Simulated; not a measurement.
Input:

Input:
```yaml
crystal:
  lattice:
    - [-2.3004122466, 3.5344856262, 4.1243407736]
    - [2.3004122466, -3.5344856262, 4.1243407736]
    - [2.3004122466, 3.5344856262, -4.1243407736]
  atoms:
    - { symbol: Ca, position: [0.7085420196, 0.4585420196, 0.25] }
    - { symbol: Ca, position: [0.2914579804, 0.5414579804, 0.75] }
    - { symbol: Au, position: [0.299949841, 0.8390071441, 0.4609426969] }
    - { symbol: Au, position: [0.700050159, 0.1609928559, 0.5390573031] }
    - { symbol: Au, position: [0.8780644472, 0.8390071441, 0.0390573031] }
    - { symbol: Au, position: [0.1219355528, 0.1609928559, 0.9609426969] }
kpoints:
  mp_grid: { grid: [11, 11, 11] }
hamiltonian:
  xc: r2scan
  pseudopotentials: { kind: paw }
scf:
  occupations: { method: gaussian, width: 0.1 }
relax:
  f_tol: 0.01
  max_steps: 60
  cell: { stress_tol: 0.008 }
output: { eigenvalues: true }
```

Output (shortened):

```
Pseudopotential: Ca, paw, valence charge 10
Pseudopotential: Au, paw, valence charge 19
Functional definition: r2SCAN
Crystal: 6 atoms, lattice volume = 134.136 Å³
Basis set: ecut = 500 eV, 3387 PW (Γ), exchange–correlation on 180×180×180 points (64 copies of the dense FFT grid, shifted against one another)
Bands: 58, of which v1, the nominal top of the filled ones, is band 48 counted from 1 (47 counted from 0)
Symmetry: 8 space group operations
Space group: Imma (ITA 74), of the structure as read, at distance tolerance 5.1e-5 Å
k-points: 216 of 1331
SCF 1 converged in 9 iterations: F = -56301.958481 eV  dr2 = 1.16e-8
relax step   1: F+E_penalty+E_count = -56301.95848126 eV  Δ(F+E_penalty+E_count) = +0.000e0 eV  max|allowed force component| = 1.579e-2 eV/Å  Δτ_max = 0.0000 Å  P = -0.017 GPa  Ω = 134.136 Å³  (9 SCF iters, dr2 threshold 1.00e-7 eV, accepted)
Crystal: 6 atoms, lattice volume = 134.081 Å³
SCF 2 converged in 9 iterations: F = -56301.958814 eV  dr2 = 2.99e-9
relax step   2: F+E_penalty+E_count = -56301.95881376 eV  Δ(F+E_penalty+E_count) = -3.325e-4 eV  max|allowed force component| = 2.547e-3 eV/Å  Δτ_max = 0.0078 Å  P = +0.045 GPa  Ω = 134.081 Å³  energy of the carried Pulay correction = +1.615e-5 eV  (9 SCF …
Crystal: 6 atoms, lattice volume = 134.212 Å³
SCF 3 converged in 6 iterations: F = -56301.958792 eV  dr2 = 1.52e-9
relax step   3: F+E_penalty+E_count = -56301.95879193 eV  Δ(F+E_penalty+E_count) = +2.183e-5 eV  max|allowed force component| = 1.670e-3 eV/Å  Δτ_max = 0.0004 Å  P = -0.032 GPa  Ω = 134.212 Å³  energy of the carried Pulay correction = -2.216e-5 eV  (6 SCF …
Crystal: 6 atoms, lattice volume = 134.176 Å³
SCF 4 converged in 6 iterations: F = -56301.958814 eV  dr2 = 6.74e-10
relax step   4: F+E_penalty+E_count = -56301.95881379 eV  Δ(F+E_penalty+E_count) = -2.186e-5 eV  max|allowed force component| = 1.240e-3 eV/Å  Δτ_max = 0.0004 Å  P = -0.011 GPa  Ω = 134.176 Å³  energy of the carried Pulay correction = -1.152e-5 eV  (6 SCF …
Crystal: 6 atoms, lattice volume = 134.160 Å³
Basis set: ecut = 500 eV, 3379 PW (Γ), exchange–correlation on 180×180×180 points (64 copies of the dense FFT grid, shifted against one another)
SCF 5 converged in 9 iterations: F = -56301.958835 eV  dr2 = 7.20e-10
relax step   5: F+E_penalty+E_count = -56301.95883507 eV  Δ(F+E_penalty+E_count) = -2.129e-5 eV  max|allowed force component| = 3.094e-4 eV/Å  Δτ_max = 0.0014 Å  P =  0.000 GPa  Ω = 134.160 Å³  energy of the carried Pulay correction = -6.964e-6 eV  (9 SCF …
Crystal: 6 atoms, lattice volume = 134.160 Å³
SCF 6 converged in 7 iterations: F = -56301.958841 eV  dr2 = 1.41e-12
relax step   6: F+E_penalty+E_count = -56301.95884139 eV  Δ(F+E_penalty+E_count) = -6.315e-6 eV  max|allowed force component| = 3.267e-4 eV/Å  Δτ_max = 0.0000 Å  P =  0.000 GPa  Ω = 134.160 Å³  stress off target by 3.35e-3 GPa  SCF on the basis re-selected at …
SCF converged after 7 iterations
Free energy (F): -56301.958841 eV
Harris-Foulkes:  -56301.958841 eV  (|F-HF|=1.46e-11)
Internal energy: -56301.951181 eV  (E = F + TS)
E sigma→0 (E₀):  -56301.955011 eV
Entropy (-TS):   -0.007660 eV (-1.277 meV/atom)
Fermi energy:    13.633078 eV
--- Per-component energies (eV) ---
  E_band       = -1622.764646
  E_kinetic    = 2979.575220
  E_local      = -10987.807431  (includes V_loc(G=0)·N_el)
  E_nonlocal   = 421.213289
  E_hartree    = 4549.157971
  E_xc         = -1148.685471
  E_vxc        = -1622.011506  (∫ρ·V_xc dr)
  E_paw        = -40649.541697  (= ΣΔE_a)
  E_vpaw       = -1621.799942  (= ΣTr[D̂ρ^β])
  E_aug_tail   = 0.002811  (compensation charges beyond the density's cutoff)
  E_vtau       = 109.747004  (kinetic-family band-sum trace: ∫τ·v_τ [+ j·A + Jᵃ·Aᵃ] dr)
  E_ewald      = -11464.719247
  E_core_change = -1.146625  (= ΣΔE_core)
  E_smearing   = -0.007660  (= −TS)
  E_closure    = 0.000000  (closes the sum)
  Σ components = -56301.958841   (vs F -56301.958841, Δ=0.00e0)
--- Forces (eV/Å), atoms counted from 1 ---
  atom   1  Ca     0.00000000     0.00000000     0.00032673
  atom   2  Ca     0.00000000     0.00000000    -0.00032673
  atom   3  Au     0.00000000    -0.00009720    -0.00018942
  atom   4  Au     0.00000000     0.00009720     0.00018942
  atom   5  Au     0.00000000     0.00009720    -0.00018942
  atom   6  Au     0.00000000    -0.00009720     0.00018942
  max |Σ_I F_I| component: 0.0 eV/Å
--- Stress (GPa, compression-positive) ---
        0.001680       0.000000       0.000000
        0.000000       0.000918       0.000000
        0.000000       0.000000      -0.003353
  P = ⅓ Tr σ = -0.0003 GPa (-0.003 kbar)
--- Band table (eV; the first three rows and the last of 216) ---
  k-point 0: bands = ["-94.1763", "-94.1692", "-94.1646", "-94.1602", "-45.1184", "-45.1159", "-45.1081", "-45.0629", "-45.0125", "-45.0095", "-45.0054", "-44.9584", "-44.9578", "-44.9475", "-44.9425", "-44.9360", "-29.5003", "-29.4849", "-9.7307", "-9.6327", …
  k-point 1: bands = ["-94.1761", "-94.1690", "-94.1648", "-94.1604", "-45.1189", "-45.1177", "-45.1065", "-45.0591", "-45.0149", "-45.0086", "-45.0053", "-44.9620", "-44.9593", "-44.9485", "-44.9389", "-44.9351", "-29.4999", "-29.4852", "-9.7276", "-9.6334", …
  k-point 2: bands = ["-94.1754", "-94.1685", "-94.1655", "-94.1609", "-45.1215", "-45.1205", "-45.1017", "-45.0493", "-45.0209", "-45.0077", "-45.0052", "-44.9673", "-44.9637", "-44.9512", "-44.9330", "-44.9329", "-29.4988", "-29.4860", "-9.7187", "-9.6354", …
  k-point 215: bands = ["-94.1748", "-94.1704", "-94.1661", "-94.1590", "-45.1216", "-45.1151", "-45.1026", "-45.0627", "-45.0339", "-44.9907", "-44.9865", "-44.9709", "-44.9680", "-44.9561", "-44.9432", "-44.9235", "-29.4977", "-29.4867", "-9.7402", …
--- Relaxed structure (5 steps of the walk, 5 accepted, 1 SCFs on fresh bases) ---
  F+E_penalty+E_count = -56301.95884139 eV   max|allowed force component| = 3.267e-4 eV/Å   (the final SCF, on the basis selected at the relaxed cell)
  cell:  # Å, volume = 134.1602 Å³
    - [-2.3040038229007895, 3.539080933715715, 4.11329741644167]
    - [2.3040038229007895, -3.539080933715715, 4.11329741644167]
    - [2.3040038229007895, 3.539080933715715, -4.11329741644167]
  atoms:
    - { symbol: Ca, position: [0.7081182179009142, 0.4581182179009142, 0.25000000000000006] }
    - { symbol: Ca, position: [0.29188178209908566, 0.5418817820990857, 0.75] }
    - { symbol: Au, position: [0.29880674879852565, 0.8388775597340343, 0.4599291890644915] }
    - { symbol: Au, position: [0.7011932512014744, 0.16112244026596564, 0.5400708109355087] }
    - { symbol: Au, position: [0.8789483706695429, 0.8388775597340342, 0.04007081093550867] }
    - { symbol: Au, position: [0.12105162933045716, 0.16112244026596573, 0.9599291890644914] }
```

Cost: around 10 core-minutes (rough) on shared cores.

The first step of the workflow began from a Materials Project structure, measured or hypothetical; the Crystallography Open Database files this formula in space group No. 74, but the cells were not matched. Its standing as an ambient phase is unchecked. Symmetry was held in the r²SCAN relaxation; whether a distortion lowers the energy is not shown. Scalar-relativistic: spin–orbit coupling is off unless named, which matters more the heavier the elements.

Potentials: the later of the program's two PAW sets.

The program is a plane-wave DFT code.
